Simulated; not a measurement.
## RaAl, relaxed from a CuAu-type start to space group Pm-3m (read at 0.02 Å)

Computed with an electronic-structure code (plane waves, PAW, 600 eV cutoff): r²SCAN, scalar-relativistic, no spin polarisation, Γ-centred 8×8×8 mesh, 0.05 eV Gaussian smearing. The datasets are the program's generated set soft_2.

```yaml
crystal:
  lattice:
    - [4.27682, 0.00000, 0.00000]
    - [0.00000, 4.27682, 0.00000]
    - [0.00000, 0.00000, 4.27499]
  atoms:
    - { symbol: Ra, position: [0.00000, 0.00000, 0.00000] }
    - { symbol: Al, position: [0.50000, 0.50000, 0.50000] }
```

This is a trial structure made by placing the elements on a prototype's sites, so it needn't be the stable form.

The cell above was scaled in volume, and shape and atoms were relaxed at each volume within its symmetry. Energies are counted from the cell above.

The cell is relaxed to zero pressure at this level.

```tsv
V (Å³/atom)	ΔE (meV/atom)	P (GPa)
37.53	4.3	0.98
38.32	0.9	0.46
39.10	0.0	0.01
39.88	1.2	-0.40
40.66	4.1	-0.76
41.83	11.6	-1.25
```

Problem. What do the points give for the equilibrium volume, the bulk modulus and its pressure derivative (third-order Birch–Murnaghan)?

Solution. V0 = 39.04 Å³/atom, B0 = 22 GPa, B0′ isn't fixed: the energies give 5.8, and a fit of the pressures differs by over 0.35.

B0·V0 = 21.7 GPa × 39.04 Å³ = 5.29 eV/atom sets the scale: near the minimum ΔE ≈ ½ B0 V0 x², with x = V/V0 − 1, and a pressure of 0.22 GPa squeezes the volume by about 1 %. At the ends of the curve: x = −3.9 % predicts 3.9 meV/atom and the run gives 4.3; x = +7.2 % predicts 13.5 meV/atom and the run gives 11.6. The curve is steeper than the parabola on the compressed side and flatter on the expanded side: the bulk modulus rises with pressure.

These numbers lack spin–orbit coupling. The run is a metal.

Wall-clock times with 2 atoms in the input, where recorded: r2SCAN fixed-volume relaxation (5 runs), 11 to 14 s each; r2SCAN single point, 16 s. They ran on 2 threads (processor not recorded). This isn't a like-for-like benchmark. The program was a development build.
